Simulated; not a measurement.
GaSb:
```
CELL_PARAMETERS angstrom
      4.31284     0.00000     0.00000
     -2.15642     3.73503     0.00000
      0.00000     0.00000    14.15461
ATOMIC_POSITIONS crystal
  Ga 0.66667 0.33333 0.99977
  Sb 0.66667 0.33333 0.18776
  Ga 0.00000 0.00000 0.25049
  Sb 0.00000 0.00000 0.43698
  Ga 0.33333 0.66667 0.49977
  Sb 0.33333 0.66667 0.68776
  Ga 0.00000 0.00000 0.75049
  Sb 0.00000 0.00000 0.93698
```

Relaxed with PBEsol. Special points in fractions of this cell's reciprocal vectors: Γ (0.000, 0.000, 0.000); M (0.500, 0.000, 0.000); K (0.333, 0.333, 0.000); A (0.000, 0.000, 0.500); L (0.500, 0.000, 0.500); H (0.333, 0.333, 0.500).

### Question
List the band energies nearest the Fermi level at these points for PBEsol with spin–orbit coupling in a plane-wave PAW code.

### Answer
In eV from the Fermi level; about four levels below and three above (degenerate sets whole), none deeper than 8.9 eV; points with the same levels are listed once.

| k | below | above |
|---|---|---|
| Γ | -0.18 -0.18 -0.04 -0.04 | 0.05 0.05 0.06 0.06 |
| M | -1.80 -1.80 -1.33 -1.33 | 0.25 0.25 0.42 0.42 |
| K | -2.45 -2.38 -1.90 -1.90 | 1.24 1.24 1.96 1.96 1.96 |
| A | -0.23 -0.23 -0.23 -0.23 | 0.17 0.17 0.17 0.17 |
| L | -1.67 -1.67 -1.67 -1.67 | 0.66 0.66 0.66 0.66 |
| H | -2.29 -2.29 -2.24 -2.24 | 1.32 1.32 1.36 1.36 |

Space group P6_3mc. The start of the workflow was typed in or built on a structure type; the Crystallography Open Database copy checked does not list it. It is not the phase usual at ambient conditions (space group No. 216). Symmetry was held in the PBEsol relaxation; of distortions, only those at the zone centre were tested. The Fermi level of a semimetal is unsure by some 0.05 eV on such meshes.

Potentials: the earlier of the program's two PAW sets. The files were generated under PBE; for other functionals the program regenerates the frozen cores, and for LDA and PBEsol the local potential too.
